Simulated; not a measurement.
Tl$_{2}$AuC, a known structure type with other elements, at an estimated volume

```yaml
crystal:
  lattice:
    - [4.16725, 0.00000, 0.00000]
    - [2.08362, -5.02689, 0.00000]
    - [0.00000, 0.00000, -7.57405]
  atoms:
    - { symbol: Au, position: [0.28306, 0.43388, 0.75000] }
    - { symbol: Au, position: [0.71694, 0.56612, 0.25000] }
    - { symbol: C, position: [0.56698, 0.86604, 0.75000] }
    - { symbol: C, position: [0.43302, 0.13396, 0.25000] }
    - { symbol: Tl, position: [0.14403, 0.71194, 0.44878] }
    - { symbol: Tl, position: [0.85597, 0.28806, 0.94878] }
    - { symbol: Tl, position: [0.85597, 0.28806, 0.55122] }
    - { symbol: Tl, position: [0.14403, 0.71194, 0.05122] }
```

Single point with PBE, no spin polarisation. Cutoff 420 eV, PAW datasets, 9×9×5 Γ-centred k mesh, gaussian filling (width 0.2837 eV).

Problem. Is the cell too large or too small?

Solution. The pressure is 15.4 GPa (compression positive), so with the atoms held at these fractions the cell would first expand; the forces are large, so a full relaxation may end otherwise. The principal stresses 5.9, 17.2, 22.9 GPa differ, so its shape would change too.

Problem. Is it stable against the elements?

Solution. 1.84 eV an atom against the elements' usual phases (free molecules for gases, crystals otherwise, with no correction for O₂ or N₂), so at this geometry it isn't bound against them. Relaxing would lower it.

Problem. What happens at the Fermi level?

Solution. It is a metal, with about 5.6 states/eV a cell as the mean within 0.25 eV of the Fermi level, mostly C p (67 %) and Tl p (12 %).

Problem. Describe some of the short contacts.

Solution. Au–Tl at 2.67 Å: least valence density 0.42 e/Å³ and ELF 0.26 there. Au–C at 2.85 Å: least valence density 0.19 e/Å³ and ELF 0.23 there. Tl–Tl at 3.00 Å: least valence density 0.23 e/Å³ and ELF 0.25 there. These are pseudo-fields; inside the PAW spheres they differ from the all-electron ones.

Problem. Where is the largest force?

Solution. The largest is on Tl6 (and as large on other atoms): 2.39 eV/Å, components (0.00, 2.20, -0.94). It makes 118° with the line to a nearest neighbour, Au1 at 2.67 Å.

Origin: a known structure type with other elements, at an estimated volume, so it need not be a known compound. Caveats: many states at the Fermi level without spin polarisation, so a magnetic state may lie lower; atoms or cell far from equilibrium; wide smearing.

The run behind this (8 atoms in its input) needed 83 s (wall time) on one thread (processor not recorded). The program was a development build.
